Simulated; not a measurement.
A relaxation computed with an electronic-structure code, from input to last step.

```yaml
crystal:
  lattice:
    - [4.2788364652, 0.0, 0.0]
    - [0.0, 10.7890108047, 0.0]
    - [0.0, 0.0, 3.8532364605]
  atoms:
    - { symbol: "Y", position: [0.0, 0.1404337473, 0.25] }
    - { symbol: "Y", position: [0.5, 0.3595662527, 0.75] }
    - { symbol: "Y", position: [0.5, 0.6404337473, 0.25] }
    - { symbol: "Y", position: [0.0, 0.8595662527, 0.75] }
    - { symbol: Ga, position: [0.0, 0.4238006337, 0.25] }
    - { symbol: Ga, position: [0.5, 0.0761993663, 0.75] }
    - { symbol: Ga, position: [0.5, 0.9238006337, 0.25] }
    - { symbol: Ga, position: [0.0, 0.5761993663, 0.75] }
basis:
  ecutwfc: 420
kpoints:
  mp_grid: { grid: [8, 4, 10] }
hamiltonian:
  xc: pbesol
scf:
  occupations: { method: gaussian, width: 0.1 }
output:
  forces: true
  stress: true
  eigenvalues: true
relax:
  adjacent_minimum: "off"
  f_tol: 0.008
  max_steps: 40
```

```bash
dft run input.yaml --threads 1 --pin off --max-ram 2560MiB --backend cpu --events-out ev --progress --plain --runs-dir out
```

Level of theory: DFT PBEsol, scalar-relativistic, plane waves, PAW.

Of 4 frames 3 are shown, positions in Å and forces in eV/Å; the SCF threshold varies from step to step.

```xyz
8
Lattice="4.2788 0.0000 0.0000 0.0000 10.7890 0.0000 0.0000 0.0000 3.8532" Properties=species:S:1:pos:R:3:forces:R:3 pbc="T T T" step=1 free_energy_over_end_meV_per_atom=0.15
Y     0.0000    1.5151    0.9633    0.0000    0.0508    0.0000
Y     2.1394    3.8794    2.8899    0.0000   -0.0508    0.0000
Y     2.1394    6.9096    0.9633    0.0000    0.0508    0.0000
Y     0.0000    9.2739    2.8899    0.0000   -0.0508    0.0000
Ga    0.0000    4.5724    0.9633    0.0000   -0.0599    0.0000
Ga    2.1394    0.8221    2.8899    0.0000    0.0599    0.0000
Ga    2.1394    9.9669    0.9633    0.0000   -0.0599    0.0000
Ga    0.0000    6.2166    2.8899    0.0000    0.0599    0.0000
8
Lattice="4.2788 0.0000 0.0000 0.0000 10.7890 0.0000 0.0000 0.0000 3.8532" Properties=species:S:1:pos:R:3:forces:R:3 pbc="T T T" step=2 free_energy_over_end_meV_per_atom=0.14
Y     0.0000    1.5296    0.9633    0.0000   -0.0634    0.0000
Y     2.1394    3.8649    2.8899    0.0000    0.0634    0.0000
Y     2.1394    6.9241    0.9633    0.0000   -0.0634    0.0000
Y     0.0000    9.2594    2.8899    0.0000    0.0634    0.0000
Ga    0.0000    4.5685    0.9633    0.0000    0.0011    0.0000
Ga    2.1394    0.8260    2.8899    0.0000   -0.0011    0.0000
Ga    2.1394    9.9630    0.9633    0.0000    0.0011    0.0000
Ga    0.0000    6.2205    2.8899    0.0000   -0.0011    0.0000
8
Lattice="4.2788 0.0000 0.0000 0.0000 10.7890 0.0000 0.0000 0.0000 3.8532" Properties=species:S:1:pos:R:3:forces:R:3 pbc="T T T" step=4 free_energy_over_end_meV_per_atom=0.00
Y     0.0000    1.5204    0.9633    0.0000    0.0011    0.0000
Y     2.1394    3.8741    2.8899    0.0000   -0.0011    0.0000
Y     2.1394    6.9149    0.9633    0.0000    0.0011    0.0000
Y     0.0000    9.2686    2.8899    0.0000   -0.0011    0.0000
Ga    0.0000    4.5664    0.9633    0.0000    0.0054    0.0000
Ga    2.1394    0.8281    2.8899    0.0000   -0.0054    0.0000
Ga    2.1394    9.9609    0.9633    0.0000    0.0054    0.0000
Ga    0.0000    6.2226    2.8899    0.0000   -0.0054    0.0000
```

It took 3.2 min on 1 thread of Arm Neoverse V2 (shared host), peak memory 0.85 GiB.